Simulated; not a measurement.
A starting guess for Al2Cu:

```xyz
6
Lattice="0.0000 4.2400 4.2950 2.4800 0.0000 4.2950 2.4800 4.2400 0.0000" Properties=species:S:1:pos:R:3 pbc="T T T"
Cu     3.7200     6.3600     6.4425
Cu     1.2400     2.1200     2.1475
Al     2.4800     4.2400     1.4317
Al     2.4800     4.2400     7.1583
Al     2.4800     2.8267     4.2950
Al     2.4800     5.6533     4.2950
```

### Question
What pressure and largest force component does the unnamed program at the PBEsol level (PAW) find here?

### Answer
-3.5 GPa and 0.31 eV/Å.

### Question
Cell and atoms are relaxed under the start's symmetry. What changes?

### Answer
The volume shrinks by 4.0 % and the energy changes by -17 meV/atom; space group I4/mcm (from Fmmm). Structure at the end of this first relaxation, on a 9×9×9 k-mesh:
```xyz
6
Lattice="0.0000 4.2552 4.2552 2.3942 0.0000 4.2552 2.3942 4.2552 0.0000" Properties=species:S:1:pos:R:3 pbc="T T T"
Cu     3.5913     6.3829     6.3828
Cu     1.1971     2.1276     2.1276
Al     2.3942     4.2552     1.3497
Al     2.3942     4.2552     7.1607
Al     2.3942     2.9055     4.2552
Al     2.3942     5.6050     4.2552
```

Symmetry was held in the PBEsol relaxation. The run is not spin-polarised.

Potentials: the earlier of the program's two PAW sets. The files were generated under PBE; for other functionals the program regenerates the frozen cores, and for LDA and PBEsol the local potential too.
